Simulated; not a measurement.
A starting guess for SiC:

```
CELL_PARAMETERS angstrom
      5.33864     0.00000     0.00000
      0.00000     5.33864     0.00000
      0.00000     0.00000     5.33864
ATOMIC_POSITIONS crystal
  Si 0.25000 0.00000 0.50000
  Si 0.75000 0.00000 0.50000
  Si 0.50000 0.25000 0.00000
  Si 0.50000 0.75000 0.00000
  Si 0.00000 0.50000 0.25000
  Si 0.00000 0.50000 0.75000
  C  0.00000 0.25000 0.50000
  C  0.00000 0.75000 0.50000
  C  0.25000 0.50000 0.00000
  C  0.75000 0.50000 0.00000
  C  0.50000 0.00000 0.75000
  C  0.50000 0.00000 0.25000
```

### Question
What pressure does PBE (plane waves, PAW) find here?

### Answer
1.8 GPa.

### Question
Cell and atoms are relaxed under the start's symmetry. What changes?

### Answer
The volume grows by 1.0 % and the energy changes by -1 meV/atom; space group Pm-3n. Structure at the end of this first relaxation, on a coarse k-mesh:
```
CELL_PARAMETERS angstrom
      5.35691     0.00000     0.00000
      0.00000     5.35691     0.00000
      0.00000     0.00000     5.35691
ATOMIC_POSITIONS crystal
  Si 0.25000 0.00000 0.50000
  Si 0.75000 0.00000 0.50000
  Si 0.50000 0.25000 0.00000
  Si 0.50000 0.75000 0.00000
  Si 0.00000 0.50000 0.25000
  Si 0.00000 0.50000 0.75000
  C  0.00000 0.25000 0.50000
  C  0.00000 0.75000 0.50000
  C  0.25000 0.50000 0.00000
  C  0.75000 0.50000 0.00000
  C  0.50000 0.00000 0.75000
  C  0.50000 0.00000 0.25000
```

The start of the workflow was typed in or built on a structure type; neither database checked (COD, Materials Project) lists it. It is not the phase usual at ambient conditions (space group No. 186, 216). The PBE relaxation kept the symmetry of its start; whether a distortion lowers the energy is not shown.

Potentials: the later of the program's two PAW sets.
